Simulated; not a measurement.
A starting guess for NiIrN2:

```
CELL_PARAMETERS angstrom
      1.42680     0.82376     6.00050
     -1.42680     0.82376     6.00050
      0.00000    -1.64753     6.00050
ATOMIC_POSITIONS crystal
  Ir 0.50000 0.50000 0.50000
  Ni 0.00000 0.00000 0.00000
  N  0.88776 0.88776 0.88776
  N  0.11224 0.11224 0.11224
```

Spin-polarised; directions of the starting spins, atom by atom: ↑ ↑ 0 0.

**Question.** What pressure and largest force component does DFT-PBEsol with PAW potentials find here?

**Answer.** 31.6 GPa and 5.30 eV/Å.

**Question.** Cell and atoms are relaxed under the start's symmetry. What changes?

**Answer.** The volume grows by 4.8 % and the energy changes by -349 meV/atom; space group R-3m. Structure at the end of this first relaxation, on a coarse k-mesh:
```
CELL_PARAMETERS angstrom
      1.49262     0.86176     5.74830
     -1.49262     0.86176     5.74830
      0.00000    -1.72352     5.74830
ATOMIC_POSITIONS crystal
  Ir 0.50000 0.50000 0.50000
  Ni 0.00000 0.00000 0.00000
  N  0.89670 0.89670 0.89670
  N  0.10330 0.10330 0.10330
```

The start of the workflow was typed in or built on a structure type; neither database checked (COD, Materials Project) lists it. Its standing as an ambient phase is unchecked. Symmetry was held in the PBEsol relaxation; whether a distortion lowers the energy is not shown. The workflow began spin-polarised and lost its moments. Its formation energy is positive at this level, so the cell may be metastable or incomplete. Scalar-relativistic: spin–orbit coupling is off unless named, which matters more the heavier the elements.

Potentials: the earlier of the program's two PAW sets. The files were generated under PBE; for other functionals the program regenerates the frozen cores, and for LDA and PBEsol the local potential too.
